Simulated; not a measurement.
BN (NiAs type), relaxed with PBE (plane waves, PAW): a = b = 2.500 Å, c = 4.022 Å, α = β = 90.00°, γ = 120.00°.

| Quantity | Value |
|---|---|
| gap (eV) | 1.48 |
| ΔH_f (eV/atom) | 0.60 |
| B₀ by P(V) fit (GPa) | 369 |
| ε∞ | 8.56 |
| highest Γ mode, no LO–TO term (cm⁻¹) | 1098 |
| electron conductivity mass (mₑ) | 0.53 |

Task: The same phase is relaxed and computed with PBEsol in the same code. What are the cell and these values now?

Result: a = b = 2.483 Å, c = 4.004 Å, α = β = 90.00°, γ = 120.00°.

- gap (eV): 1.56
- ΔH_f (eV/atom): 0.36
- B₀ by P(V) fit (GPa): 388
- ε∞: 8.44
- highest Γ mode, no LO–TO term (cm⁻¹): 1117
- electron conductivity mass (mₑ): 0.54

Not the usual ambient phase: BN, NiAs type. Unstable at this level: BN, NiAs type with PBE; BN, NiAs type with PBEsol. All cells were relaxed under the symmetry of their starts (and spin orders); stability against distortions was not tested throughout.

Potentials: the later of the program's two PAW sets.

The program is a plane-wave DFT code.

Formation energies count from the lowest solids of the elements computed at the same level, not from gases.
